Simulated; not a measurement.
## Relaxing Pt₃Pb

All numbers below come from DFT PBEsol, scalar-relativistic, plane waves, PAW. (420 eV cutoff, 10×10×10 k-mesh, Gaussian smearing of 0.10 eV, no spin polarisation)

What was changed in SnPt3: Sn → Pb on all its sites, cell and atoms relaxed.

Spin–orbit coupling is left out, which can shift energies with elements as heavy as these.

Command:

```bash
dft run input.yaml --threads 1 --pin off --max-ram 2560MiB --backend cpu --events-out ev --progress --plain --runs-dir out
```

Input:

```yaml
crystal:
  lattice:
    - [4.0410197402, 0.0, 0.0]
    - [0.0, 4.0410197402, 0.0]
    - [0.0, 0.0, 4.0410197402]
  atoms:
    - { symbol: Pb, position: [0.0, 0.0, 0.0] }
    - { symbol: Pt, position: [0.0, 0.5, 0.5] }
    - { symbol: Pt, position: [0.5, 0.0, 0.5] }
    - { symbol: Pt, position: [0.5, 0.5, 0.0] }
basis:
  ecutwfc: 420
kpoints:
  mp_grid: { grid: [10, 10, 10] }
hamiltonian:
  xc: pbesol
scf:
  occupations: { method: gaussian, width: 0.1 }
output:
  forces: true
  stress: true
  eigenvalues: true
relax:
  adjacent_minimum: "off"
  f_tol: 0.01
  max_steps: 60
  cell: { stress_tol: 0.1 }
```

F is the free energy. Steps run on the plane waves of an earlier cell, but the last one, and at times one on the way, on a freshly chosen basis, so a repeated geometry can differ a little in energy.

At step 2 the energy rises: a step can overshoot before the optimiser corrects it.

Steps:

```tsv
step	F − F(1) (eV)	largest force component (eV/Å)	V (Å³/atom)	P (GPa)
1	0.0000	0.000	16.497	4.28
2	0.0809	0.000	17.673	-8.71
3	-0.0167	0.000	16.867	-0.46
4	-0.0170	0.000	16.831	-0.02
5	-0.0173	0.000	16.831	-0.03
```

Relaxed structure:

```xyz
4
Lattice="4.0681 0.0000 0.0000 0.0000 4.0681 0.0000 0.0000 0.0000 4.0681" Properties=species:S:1:pos:R:3 pbc="T T T"
Pb    0.0000    0.0000    0.0000
Pt    0.0000    2.0340    2.0340
Pt    2.0340    0.0000    2.0340
Pt    2.0340    2.0340    0.0000
```

It takes space group Pm-3m (No. 221, cubic). The conventional cell has a = 4.068 Å, b = 4.068 Å, c = 4.068 Å, α = 90.00°, β = 90.00°, γ = 90.00°. Pb (site symmetry m-3m) is surrounded by 12 Pt at 2.88 Å. Around Pt (site symmetry 4/mmm) lie 4 Pb at 2.88 Å and 8 Pt at 2.88 Å.

The run converged. The run took 51 s on 1 thread of Arm Neoverse V1, with other jobs on the host, peak memory 0.42 GiB.